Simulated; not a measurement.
### Question
ZnNi (CsCl type, space group No. 221) is relaxed with LDA (plane waves, PAW). What lattice parameters of the conventional cell result?

### Answer
a = 2.807 Å.

Space group Pm-3m (CsCl type). The workflow started from a Materials Project entry (that database holds measured and hypothetical structures alike); the Crystallography Open Database files this formula in space group No. 221, but the cells were not matched. Whether it is the stable phase at ambient conditions was not checked. Symmetry was held in the LDA relaxation. At this level the phase is mechanically unstable. The run is not spin-polarised.

Potentials: the later of the program's two PAW sets.
